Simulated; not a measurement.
# RuN, first-principles data

RuN:
```cif
data_NRu
_chemical_formula_sum 'Ru1 N1'
_space_group_name_H-M_alt 'P 1'
_space_group_IT_number 1
_cell_length_a 3.18136
_cell_length_b 3.18136
_cell_length_c 3.18136
_cell_angle_alpha 60.000
_cell_angle_beta 60.000
_cell_angle_gamma 60.000
loop_
_space_group_symop_operation_xyz
  'x, y, z'
loop_
_atom_site_label
_atom_site_type_symbol
_atom_site_fract_x
_atom_site_fract_y
_atom_site_fract_z
_atom_site_occupancy
Ru1 Ru 0.00000 0.00000 0.00000 1
N1 N 0.25000 0.25000 0.25000 1
```

Space group F-43m (No. 216), zinc blende; conventional cell a = b = c = 4.499 Å, α = β = γ = 90.00°.

Method: plane-wave PAW PBEsol. The cell and atoms are relaxed at this level. Other levels are named where they apply.

Cell and energy:

Volume per atom: 11.38 Å³
Density: 8.39 g/cm³
Formation energy from the elements (no fitted shifts): 0.17 eV/atom

Electronic structure:

- Electronic character = metallic (no gap)
- Density of states at the Fermi level = 0.60 states/eV per atom (mean over ±0.08 eV)
- Gap with spin–orbit coupling = none (metallic)

Mechanics:

Bulk modulus (Birch–Murnaghan fit): 290 GPa
Pressure derivative B′: 4.6
Elastic constants (relaxed ions, GPa): C11 = 308, C12 = 281, C44 = 90.9
Mechanical stability: stable (all eigenvalues of C positive)
Hill bulk and shear moduli: 290 and 43.9 GPa
Young's modulus: 125 GPa
Poisson's ratio: 0.43
Debye temperature from the elastic constants: 344 K

Phonons:

Highest zone-centre frequency: 566 cm⁻¹
Zone-centre stability: no imaginary mode at Γ

The workflow started from a Materials Project entry (that database holds measured and hypothetical structures alike); the Crystallography Open Database copy checked does not list it. Its standing as an ambient phase is unchecked. The PBEsol relaxation kept the symmetry of its start. The run is not spin-polarised. Its formation energy is positive at this level, so the cell may be metastable or incomplete. With an odd number of electrons in the cell and no spin polarisation, the count alone makes it a metal. As this level gives no gap, shear constants depend on the k-mesh and smearing (Fermi–Dirac, 0.1 eV here). As this level gives no gap, phonon frequencies hold no LO–TO term and depend on the k-mesh and smearing (Fermi–Dirac, 0.1 eV here). The references are the lowest solids computed at this level, not always the standard phases (solids in place of the gases). Scalar-relativistic: spin–orbit coupling is off unless named, which matters more the heavier the elements.

Potentials: the later of the program's two PAW sets.
